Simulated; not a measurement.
A starting guess for ScPtN2:

```xyz
4
Lattice="1.5874 0.9165 6.6759 -1.5874 0.9165 6.6759 0.0000 -1.8330 6.6759" Properties=species:S:1:pos:R:3 pbc="T T T"
Sc     0.0000     0.0000    10.0139
Pt     0.0000     0.0000     0.0000
N      0.0000     0.0000    17.7798
N      0.0000     0.0000     2.2479
```

Question: What pressure and largest force component does DFT-PBEsol with PAW potentials find here?

Answer: -16.6 GPa and 3.33 eV/Å.

Question: Cell and atoms are relaxed under the start's symmetry. What changes?

Answer: The volume shrinks by 9.5 % and the energy changes by -466 meV/atom; space group R-3m. Structure at the end of this first relaxation, on a coarse k-mesh:
```xyz
4
Lattice="1.5948 0.9208 5.9869 -1.5948 0.9208 5.9869 0.0000 -1.8415 5.9869" Properties=species:S:1:pos:R:3 pbc="T T T"
Sc     0.0000     0.0000     8.9803
Pt     0.0000     0.0000     0.0000
N      0.0000     0.0000    16.0881
N      0.0000     0.0000     1.8726
```

The start of the workflow was typed in or built on a structure type; neither database checked (COD, Materials Project) lists it. Its standing as an ambient phase is unchecked. The cell was relaxed with PBEsol under the symmetry of its start; its stability against distortions is not shown here. No spin polarisation was allowed. Spin–orbit coupling is left out wherever it is not named.

Potentials: the later of the program's two PAW sets.
